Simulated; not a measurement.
Yb:
```
CELL_PARAMETERS angstrom
      7.22454     0.00000     0.00000
      0.00000     7.22454     0.00000
      0.00000     0.00000    26.00000
ATOMIC_POSITIONS crystal
  Yb 0.18650 0.68650 0.50000
  Yb 0.81350 0.31350 0.50000
  Yb 0.31350 0.18650 0.50000
  Yb 0.68650 0.81350 0.50000
```
Free-standing layer in the xy plane with vacuum along z and no interaction between images.

Relaxed with PBE. Special points in fractions of this cell's reciprocal vectors: M (0.500, 0.500, 0.000); Γ (0.000, 0.000, 0.000); X (0.000, 0.500, 0.000).

Question: List the band energies nearest the Fermi level at these points for PBE (plane waves, PAW).

Answer: In eV from the Fermi level; about four levels below and three above (degenerate sets whole), none deeper than 8.9 eV; points with the same levels are listed once.

```
k                                below                          above
-  -----------------------------------  -----------------------------
M  -0.42 -0.42 -0.42 -0.42 -0.39 -0.39  0.51 0.51 0.53 0.53 0.53 0.53
Γ              -0.40 -0.40 -0.08 -0.05                 0.21 0.23 0.40
X              -0.40 -0.40 -0.29 -0.29            0.24 0.24 0.48 0.48
```

Space group P4/mbm. The layer was typed in or built on a layer type; whether it exists free-standing was not checked. It is flat by the symmetry kept. Symmetry was held in the PBE relaxation; its stability against distortions is not shown here. The workflow began spin-polarised and lost its moments. The 4f shell is in the valence. No Hubbard U is applied. Spin–orbit coupling is left out wherever it is not named.

Potentials: the later of the program's two PAW sets.
